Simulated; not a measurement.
Input:

Input:
```yaml
crystal:
  lattice:
    - [6.3468133442, 0.0, 0.0]
    - [-3.1734066721, 5.4965015891, 0.0]
    - [0.0, 0.0, 4.8389552769]
  atoms:
    - { symbol: Sc, position: [0.3333333333, 0.6666666667, 0.25] }
    - { symbol: Sc, position: [0.6666666667, 0.3333333333, 0.75] }
    - { symbol: Cd, position: [0.8339210413, 0.6678420825, 0.25] }
    - { symbol: Cd, position: [0.1660789587, 0.3321579175, 0.75] }
    - { symbol: Cd, position: [0.1660789587, 0.8339210413, 0.75] }
    - { symbol: Cd, position: [0.8339210413, 0.1660789587, 0.25] }
    - { symbol: Cd, position: [0.3321579175, 0.1660789587, 0.25] }
    - { symbol: Cd, position: [0.6678420825, 0.8339210413, 0.75] }
kpoints:
  mp_grid: { grid: [8, 8, 9] }
hamiltonian:
  xc: r2scan
  pseudopotentials: { kind: paw }
scf:
  occupations: { method: gaussian, width: 0.1 }
relax:
  f_tol: 0.01
  max_steps: 60
  cell: { stress_tol: 0.008 }
output: { eigenvalues: true }
```

Output (shortened):

```
Pseudopotential: Sc, paw, valence charge 11
Pseudopotential: Cd, paw, valence charge 20
Functional definition: r2SCAN
Crystal: 8 atoms, lattice volume = 168.808 Å³
Basis set: ecut = 500 eV, 4307 PW (Γ), exchange–correlation on 192×192×144 points (64 copies of the dense FFT grid, shifted against one another)
Bands: 86, of which v1, the nominal top of the filled ones, is band 71 counted from 1 (70 counted from 0)
Symmetry: 24 space group operations
Space group: P63/mmc (ITA 194), of the structure as read, at distance tolerance 5.5e-5 Å
k-points: 50 of 576
SCF 1 converged in 9 iterations: F = -53892.271229 eV  dr2 = 3.29e-9
relax step   1: F+E_penalty+E_count = -53892.27122863 eV  Δ(F+E_penalty+E_count) = +0.000e0 eV  max|allowed force component| = 8.608e-3 eV/Å  Δτ_max = 0.0000 Å  P = -0.033 GPa  Ω = 168.808 Å³  (9 SCF iters, dr2 threshold 1.00e-7 eV, accepted)
Crystal: 8 atoms, lattice volume = 168.614 Å³
SCF 2 converged in 6 iterations: F = -53892.271676 eV  dr2 = 9.57e-9
relax step   2: F+E_penalty+E_count = -53892.27167620 eV  Δ(F+E_penalty+E_count) = -4.476e-4 eV  max|allowed force component| = 7.839e-4 eV/Å  Δτ_max = 0.0020 Å  P = +0.035 GPa  Ω = 168.614 Å³  energy of the carried Pulay correction = +1.282e-4 eV  (6 SCF …
Crystal: 8 atoms, lattice volume = 168.721 Å³
SCF 3 converged in 6 iterations: F = -53892.271625 eV  dr2 = 2.18e-9
relax step   3: F+E_penalty+E_count = -53892.27162510 eV  Δ(F+E_penalty+E_count) = +5.109e-5 eV  max|allowed force component| = 2.966e-4 eV/Å  Δτ_max = 0.0001 Å  P = -0.008 GPa  Ω = 168.721 Å³  energy of the carried Pulay correction = +5.789e-5 eV  (6 SCF …
Crystal: 8 atoms, lattice volume = 168.702 Å³
SCF 4 converged in 7 iterations: F = -53892.271638 eV  dr2 = 8.94e-12
relax step   4: F+E_penalty+E_count = -53892.27163824 eV  Δ(F+E_penalty+E_count) = -1.313e-5 eV  max|allowed force component| = 8.418e-5 eV/Å  Δτ_max = 0.0001 Å  P = +0.000 GPa  Ω = 168.702 Å³  energy of the carried Pulay correction = +7.054e-5 eV  (7 SCF …
Crystal: 8 atoms, lattice volume = 168.702 Å³
SCF 5 converged in 5 iterations: F = -53892.271556 eV  dr2 = 7.04e-13
relax step   5: F+E_penalty+E_count = -53892.27155646 eV  Δ(F+E_penalty+E_count) = +8.178e-5 eV  max|allowed force component| = 8.865e-5 eV/Å  Δτ_max = 0.0000 Å  P = +0.000 GPa  Ω = 168.702 Å³  stress off target by 1.92e-3 GPa  SCF on the basis re-selected at …
SCF converged after 5 iterations
Stability not checked: this state was not tested for a lower state beside it, because too few of the mixer's solves of this state at the end of the SCF gave a …
Free energy (F): -53892.271556 eV
Harris-Foulkes:  -53892.271556 eV  (|F-HF|=7.28e-12)
Internal energy: -53892.249948 eV  (E = F + TS)
E sigma→0 (E₀):  -53892.260752 eV
Entropy (-TS):   -0.021608 eV (-2.701 meV/atom)
Fermi energy:    14.051693 eV
--- Per-component energies (eV) ---
  E_band       = -2823.510189
  E_kinetic    = 3555.775189
  E_local      = -19780.010158  (includes V_loc(G=0)·N_el)
  E_nonlocal   = 356.043356
  E_hartree    = 9138.503862
  E_xc         = -1217.826860
  E_vxc        = -1773.244567  (∫ρ·V_xc dr)
  E_paw        = -26548.856335  (= ΣΔE_a)
  E_vpaw       = -3584.849541  (= ΣTr[D̂ρ^β])
  E_aug_tail   = 0.000045  (compensation charges beyond the density's cutoff)
  E_vtau       = 125.767750  (kinetic-family band-sum trace: ∫τ·v_τ [+ j·A + Jᵃ·Aᵃ] dr)
  E_ewald      = -19392.013439
  E_core_change = -3.865608  (= ΣΔE_core)
  E_smearing   = -0.021608  (= −TS)
  E_closure    = 0.000000  (closes the sum)
  Σ components = -53892.271556   (vs F -53892.271556, Δ=0.00e0)
--- Forces (eV/Å), atoms counted from 1 ---
  atom   1  Sc     0.00000000     0.00000000     0.00000000
  atom   2  Sc     0.00000000     0.00000000     0.00000000
  atom   3  Cd     0.00000000    -0.00008865     0.00000000
  atom   4  Cd     0.00000000     0.00008865     0.00000000
  atom   5  Cd     0.00007678    -0.00004433     0.00000000
  atom   6  Cd    -0.00007678     0.00004433     0.00000000
  atom   7  Cd     0.00007678     0.00004433     0.00000000
  atom   8  Cd    -0.00007678    -0.00004433     0.00000000
  max |Σ_I F_I| component: 9.83e-18 eV/Å
--- Stress (GPa, compression-positive) ---
       -0.000676       0.000000       0.000000
        0.000000      -0.000676       0.000000
        0.000000       0.000000       0.001921
  P = ⅓ Tr σ = 0.0002 GPa (0.002 kbar)
--- Band table (eV; the first three rows and the last of 50) ---
  k-point 0: bands = ["-91.7623", "-91.7603", "-91.7603", "-91.7590", "-91.7586", "-91.7586", "-51.9175", "-51.9107", "-51.9063", "-51.9063", "-51.9025", "-51.8915", "-51.8915", "-51.8879", "-51.8879", "-51.8859", "-51.8859", "-51.8806", "-51.8673", …
  k-point 1: bands = ["-91.7622", "-91.7602", "-91.7602", "-91.7591", "-91.7586", "-91.7586", "-51.9169", "-51.9107", "-51.9063", "-51.9063", "-51.9023", "-51.8927", "-51.8927", "-51.8875", "-51.8875", "-51.8858", "-51.8858", "-51.8815", "-51.8666", …
  k-point 2: bands = ["-91.7619", "-91.7601", "-91.7601", "-91.7593", "-91.7588", "-91.7588", "-51.9153", "-51.9107", "-51.9061", "-51.9061", "-51.9014", "-51.8954", "-51.8954", "-51.8869", "-51.8869", "-51.8858", "-51.8858", "-51.8840", "-51.8649", …
  k-point 49: bands = ["-91.7604", "-91.7601", "-91.7600", "-91.7597", "-91.7594", "-91.7593", "-51.9071", "-51.9051", "-51.9040", "-51.9039", "-51.9024", "-51.9015", "-51.8938", "-51.8938", "-51.8908", "-51.8886", "-51.8864", "-51.8863", "-51.8610", …
--- Relaxed structure (4 steps of the walk, 4 accepted, 1 SCFs on fresh bases) ---
  F+E_penalty+E_count = -53892.27155646 eV   max|allowed force component| = 8.865e-5 eV/Å   (the final SCF, on the basis selected at the relaxed cell)
  cell:  # Å, volume = 168.7016 Å³
    - [6.339062905362059, 0.0, 0.0]
    - [-3.1695314526810296, 5.489789512231134, 0.0]
    - [0.0, 0.0, 4.847730887345614]
  atoms:
    - { symbol: Sc, position: [0.3333333333333333, 0.6666666666666667, 0.25] }
    - { symbol: Sc, position: [0.6666666666666667, 0.3333333333333333, 0.7500000000000001] }
    - { symbol: Cd, position: [0.833759394789372, 0.6675187895787441, 0.25] }
    - { symbol: Cd, position: [0.16624060521062795, 0.3324812104212559, 0.7500000000000001] }
    - { symbol: Cd, position: [0.16624060521062795, 0.8337593947893721, 0.7500000000000001] }
    - { symbol: Cd, position: [0.8337593947893721, 0.16624060521062795, 0.25] }
    - { symbol: Cd, position: [0.3324812104212559, 0.16624060521062795, 0.25] }
    - { symbol: Cd, position: [0.6675187895787442, 0.8337593947893721, 0.7500000000000001] }
```

Cost: around 8 core-minutes (rough) on shared cores.

Space group P6_3/mmc. The first step of the workflow began from a Materials Project structure, measured or hypothetical; the Crystallography Open Database files this formula in space group No. 194, but the cells were not matched. Its standing as an ambient phase is unchecked. The r²SCAN relaxation kept the symmetry of its start; its stability against distortions is not shown here. The run is not spin-polarised. Scalar-relativistic: spin–orbit coupling is off unless named, which matters more the heavier the elements.

Potentials: the later of the program's two PAW sets.

The program is a plane-wave DFT code.
